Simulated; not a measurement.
V₃O₅ (space group C2/c)

```xyz
16
Lattice="4.9807 -2.4535 0.0000 4.9807 2.4535 0.0000 -2.6596 0.0000 6.4963" Properties=species:S:1:pos:R:3 pbc="T T T"
V      0.6914     0.0307     1.4158
V      6.6105    -0.0307     5.0806
V     -0.6384    -0.0307     4.6639
V      7.9403     0.0307     1.8324
V      3.6509     0.0000     3.2482
V      4.9807     0.0000     0.0000
O      2.9860    -0.9449     4.8722
O      4.3158     0.9449     1.6241
O      5.1409     0.7403     4.3001
O      2.1609    -0.7403     2.1963
O      6.4707    -0.7403     1.0519
O      0.8311     0.7403     5.4444
O      3.2909     1.6800     6.1375
O      4.0110    -1.6800     0.3588
O      4.6207    -1.6800     2.8894
O      2.6812     1.6800     3.6069
```

The slice is a (-1 0 1) plane (indices of the conventional cell) through the point (0.925, 0.240, 0.445) (fractional), spanned by u = [1 -1 0] and v = [111] in vectors of this cell: u (4.91 Å) and v (9.77 Å, at 90° to u). It covers one period; positions are fractions (u, v).

These are PBEsol (plane waves to 420 eV, PAW, scalar-relativistic) values and carry that method's errors. k mesh 8×8×6. Inside the PAW spheres the values are not all-electron values, and peaks at nuclei hang on which shells count as valence. At this level V3O5 is a metal in both spin channels, its bands overlapping by 0.18 eV. Relaxed V3O5 ends ferromagnetic. The relaxation of V3O5 began in P-1 and ended in this group. V3O5 is run spin-polarised and with no Hubbard U. V3O5 was relaxed with its symmetry unable to fall. The magnetic order is the one the run started from; other orders were not tried.

Problem. Predict the map of the spin density, up minus down on the slice.

Solution. 
```
|                  ....      |
|                  ....      |
|      ..            ..      |
|....::--..                  |
|::**%%++                    |
|::==@@##..                  |
|..--==--..                  |
|  ......                    |
|                            |
|                            |
|                            |
|                            |
|                            |
|    ..                      |
|  ......                    |
|  ....                      |
|    ..          ....        |
|                ::--....    |
|                ::%%##==..  |
|              ..==@@**--..  |
|              ..::==--..    |
|                  ......    |
|                            |
|                            |
|                            |
|                            |
|                            |
|                  ....      |
```
Scale: ten equal steps from -0.05 (start of ' ') to 1.18 (end of '@'), in the order ' .:-=+*#%@'. Values: spin density, up minus down in e/Å³. The map has 14 points along u (two characters each, u = 0 at the left) and 28 along v (v = 0 in the bottom row).
